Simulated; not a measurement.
# The K–Be–Zn system

Level of theory: DFT PBE, scalar-relativistic, plane waves, PAW. All cells share a 420 eV cutoff and Γ-centred k meshes spaced at most about 0.3 Å⁻¹ (about 0.25 or finer for metals, 2π included). No spin polarisation.

The zero of energy is the elements' standard structures at the same level; no fitted shifts are applied.

Temperature and zero-point effects are left out.

Database cells and invented structures were relaxed alike (other known phases may be missing); the table has the lowest at each composition. With those missing, distances from the hull are lower bounds, and a phase on this hull needn't be on the true one. Materials Project cells can be hypothetical. The lowest database cells of K (-0.001) and Zn (-0.004) lie slightly below the reference, and the hull starts from those values.

```csv
phase,lowest structure,reached from,V (Å³/atom),ΔE_f (eV/atom),"above hull (eV/atom, at least)",gap on mesh (eV)
K3Be,I4/mmm (No. 139),TiAl3 (D0_22) type (I4/mmm),45.3,0.647,0.648,0.00
K2Be,I4/mmm (No. 139),MoSi2 (C11b) type (I4/mmm),44.3,0.783,0.784,0.00
K3Be5,Im-3m (No. 229),Fe5Co3 type (Im-3m),24.3,1.491,1.491,0.00
KBe2,P6/mmm (No. 191),"close-packed layers stacked ABC, changed on relaxing",23.0,0.941,0.942,0.00
KBe3,P6_3/mmc (No. 194),Ni3Sn (D0_19) type (P6_3/mmc),20.0,0.510,0.510,0.00
K3Zn,R-3c (No. 167),AlF3 type (R-3c),59.8,0.128,0.149,0.00
K2Zn,I4/mmm (No. 139),CaC2 type (I4/mmm),47.7,0.132,0.160,0.00
KZn2,R-3m (No. 166),cadmium chloride type (R-3m),32.4,0.194,0.248,0.00
KZn3,Pm-3m (No. 221),Cu3Au (L1_2) type (Pm-3m),25.4,0.304,0.366,0.00
KZn13,Fm-3c (No. 226),a Materials Project cell,16.8,-0.075,0.000,0.00
KBe3Zn,Pm-3m (No. 221),Fe3RhN type (Pm-3m),17.4,0.787,0.803,0.00
```

On the hull of the phases computed: KZn13.

K3Zn in this cell would release 149 meV/atom by parting into 73.1 % K + 26.9 % KZn13 (shares of atoms). K2Zn in this cell would release 160 meV/atom by parting into 64.1 % K + 35.9 % KZn13 (shares of atoms). KZn2 in this cell would release 248 meV/atom by parting into 28.2 % K + 71.8 % KZn13 (shares of atoms). Some candidate types were left out of the draw beforehand, so a known form may be missing.
